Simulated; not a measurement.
A run. Input:

Input:
```yaml
crystal:
  lattice:
    - [0.0, 2.0340907794, 2.0340907794]
    - [2.0340907794, 0.0, 2.0340907794]
    - [2.0340907794, 2.0340907794, 0.0]
  atoms:
    - { symbol: Li, position: [0.0, 0.0, 0.0] }
    - { symbol: F, position: [0.5, 0.5, 0.5] }
kpoints:
  mp_grid: { grid: [12, 12, 12] }
  band_path:
    path:
      - [[0.0, 0.0, 0.0], [0.5, 0.0, 0.5], [0.625, 0.25, 0.625]]  # Γ-X-U
      - [[0.375, 0.375, 0.75], [0.0, 0.0, 0.0], [0.5, 0.5, 0.5], [0.5, 0.25, 0.75], [0.5, 0.0, 0.5]]  # K-Γ-L-W-X
      - [VBM, CBM]
    npoints: 18
basis: { xc_grid: 2 }
hamiltonian:
  xc: pbe
  pseudopotentials: { kind: paw }
scf:
  n_extra_bands: 8
  convergence: { dr2_threshold: 0.0000000001 }
  occupations: { method: fixed }
checkpoint: { write: static.run }
output:
  forces: true
  stress: true
  eigenvalues: true
  cutoff_correction: 700 eV
  dos:
    e_range: [-15.0, 12.0]
    de: 0.05
    nscf_kmesh: { grid: [18, 18, 18] }
    projected: { site_lists: { cell: [F, Li] } }
```

Output (shortened):

```
Pseudopotential: Li, paw, valence charge 3
Pseudopotential: F, paw, valence charge 7
Functional definition: PBE
Crystal: 2 atoms, lattice volume = 16.832 Å³
Basis set: ecut = 420 eV, 331 PW (Γ), exchange–correlation on 40×40×40 points (8 copies of the dense FFT grid, shifted against one another)
Bands: 13, of which v1, the nominal top of the filled ones, is band 5 counted from 1 (4 counted from 0)
Symmetry: 48 space group operations
Space group: Fm-3m (ITA 225), of the structure as read, at distance tolerance 2.6e-5 Å
k-points: 72 of 1728
SCF iter   1: F=—  HF=-1016.170882 eV  |F-HF|=—  |Δ(HF+E_count)|=         —  Δρ=1.32e-3  dr2=1.78e-4  ethr=1.77e-3  ⟨swp⟩=4.0  Hψ=4438  notcnv=0  defer=392
preconditioner: auto → none
SCF iter   2: F=—  HF=-1016.170774 eV  |F-HF|=—  |Δ(HF+E_count)|=   1.08e-4  Δρ=1.96e-3  dr2=3.95e-4  ethr=1.78e-6  ⟨swp⟩=2.3  Hψ=1896  notcnv=0  defer=429
SCF iter   3: F=—  HF=-1016.170684 eV  |F-HF|=—  |Δ(HF+E_count)|=   8.93e-5  Δρ=8.40e-4  dr2=7.54e-5  ethr=1.78e-6  ⟨swp⟩=2.8  Hψ=1080  notcnv=0  defer=389
SCF iter   4: F=—  HF=-1016.170760 eV  |F-HF|=—  |Δ(HF+E_count)|=   7.56e-5  Δρ=2.21e-4  dr2=4.94e-6  ethr=7.54e-7  ⟨swp⟩=2.4  Hψ=1117  notcnv=0  defer=410
SCF iter   5: F=—  HF=-1016.170759 eV  |F-HF|=—  |Δ(HF+E_count)|=   8.20e-7  Δρ=1.12e-4  dr2=1.42e-6  ethr=4.94e-8  ⟨swp⟩=1.0  Hψ=711  notcnv=0  defer=225
SCF iter   6: F=—  HF=-1016.170759 eV  |F-HF|=—  |Δ(HF+E_count)|=   3.67e-7  Δρ=5.70e-5  dr2=3.74e-7  ethr=1.42e-8  ⟨swp⟩=1.0  Hψ=711  notcnv=0  defer=225
SCF iter   7: F=—  HF=-1016.170759 eV  |F-HF|=—  |Δ(HF+E_count)|=   9.92e-8  Δρ=2.11e-5  dr2=5.17e-8  ethr=3.74e-9  ⟨swp⟩=1.5  Hψ=813  notcnv=0  defer=225
SCF iter   8: F=—  HF=-1016.170759 eV  |F-HF|=—  |Δ(HF+E_count)|=   1.50e-8  Δρ=5.01e-6  dr2=2.91e-9  ethr=5.17e-10  ⟨swp⟩=2.1  Hψ=974  notcnv=0  defer=225
SCF iter   9: F=-1016.170759 eV  HF=-1016.170759 eV  |F-HF|=7.56e-11  |Δ(HF+E_count)|=  8.84e-10  Δρ=8.72e-7  dr2=8.75e-11  ethr=1.00e-12  ⟨swp⟩=7.1  Hψ=4880  notcnv=0
SCF 1 converged in 9 iterations: F = -1016.170759 eV  dr2 = 8.75e-11
NSCF: frozen V_eff on 16 k-points
NSCF: frozen V_eff on 16 k-points
NSCF: frozen V_eff on 15 k-points
NSCF: frozen V_eff on 2 k-points
NSCF: frozen V_eff on 8 k-points
NSCF: frozen V_eff on 8 k-points
NSCF: frozen V_eff on 8 k-points
NSCF: frozen V_eff on 6 k-points
NSCF: frozen V_eff on 2 k-points
NSCF: frozen V_eff on 6 k-points
NSCF: frozen V_eff on 4 k-points
NSCF: frozen V_eff on 2 k-points
NSCF: frozen V_eff on 5 k-points
NSCF: frozen V_eff on 2 k-points
NSCF: frozen V_eff on 129 k-points
NSCF: frozen V_eff on 195 k-points
SCF converged after 9 iterations
Free energy (F): -1016.170759 eV
Harris-Foulkes:  -1016.170759 eV  (|F-HF|=7.56e-11)
Internal energy: -1016.170759 eV  (E = F + TS)
E sigma→0 (E₀):  -1016.170759 eV
Estimated correction to a cutoff of 700 eV: -0.005480 eV
Fermi energy:    0.762537 eV
--- Per-component energies (eV) ---
  E_band       = -119.817685
  E_kinetic    = 230.227887
  E_local      = -649.519562  (includes V_loc(G=0)·N_el)
  E_nonlocal   = 40.319992
  E_hartree    = 227.913936
  E_xc         = -91.735907
  E_vxc        = -117.662627  (∫ρ·V_xc dr)
  E_paw        = -221.752446  (= ΣΔE_a)
  E_vpaw       = -79.013228  (= ΣTr[D̂ρ^β])
  E_aug_tail   = 0.002239  (compensation charges beyond the density's cutoff)
  E_ewald      = -551.626899
  E_smearing   =  0.000000  (= −TS)
  E_closure    = 0.000000  (closes the sum)
  Σ components = -1016.170759   (vs F -1016.170759, Δ=0.00e0)
  [band-id]    e_kinetic+e_local+e_nonlocal+2·e_hartree+e_vxc+e_vpaw+e_augmentation_tail = -119.817426   (vs E_band -119.817685, Δ=2.60e-4)
--- Forces (eV/Å), atoms counted from 1 ---
  atom   1  Li     0.00000000     0.00000000     0.00000000
  atom   2  F      0.00000000     0.00000000     0.00000000
  max |Σ_I F_I| component: 0.0 eV/Å
--- Stress (GPa, compression-positive) ---
       -0.008475       0.000000       0.000000
        0.000000      -0.008475       0.000000
        0.000000       0.000000      -0.008475
  P = ⅓ Tr σ = -0.0085 GPa (-0.085 kbar)
--- Band table (eV; the first three rows and the last of 72) ---
  k-point 0: bands = ["-40.1968", "-19.1254", "0.7625", "0.7625", "0.7625", "9.5916", "24.3260", "24.3260", "24.3260", "24.8154", "24.8154", "24.8154", "27.7178"]
  k-point 1: bands = ["-40.1934", "-19.0997", "0.5652", "0.7472", "0.7472", "9.8000", "22.2431", "23.3850", "23.3850", "25.6135", "25.6135", "25.6665", "29.7055"]
  k-point 2: bands = ["-40.1840", "-19.0282", "0.0629", "0.7061", "0.7061", "10.3132", "20.0504", "22.1620", "22.1620", "26.3826", "26.6598", "26.6598", "33.4111"]
  k-point 71: bands = ["-40.1314", "-18.4963", "-1.2184", "-1.2184", "-0.0036", "15.5909", "15.5909", "17.9263", "19.6263", "27.8002", "27.8002", "34.0693", "38.1120"]
```

Cost: about 6 core-seconds (a rough figure) on shared cores.

Symmetry was held in the PBE relaxation.

Potentials: the later of the program's two PAW sets.

The program is a plane-wave DFT code.
